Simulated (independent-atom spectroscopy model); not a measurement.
**Nd₃Cu₃Bi₄: electron backscattering and penetration**

Material: Nd₃Cu₃Bi₄, density 9.817 g/cm³ (from a DFT-relaxed cell). Monte Carlo simulation with 6000 electron tracks, free-atom Dirac elastic cross sections and the Joy-Luo stopping power; no straggling, secondaries or channelling.

Beam tilt 70° from the normal.

```
beam (keV)  backscatter coefficient  mean exit energy / beam energy  depth holding 99 % of tracks (nm)  median deposition depth (nm)  radius holding 90 % of exits (nm)
         3                     0.64                            0.79                                 51                            11                                 31
        25                     0.69                            0.86                               1300                           330                                650
        30                     0.68                            0.86                               1700                           430                                870
```

Run: 1.1 s of CPU time on 1 thread of Intel(R) Xeon(R) Processor @ 2.60GHz (shared host), peak memory 0.87 GiB.
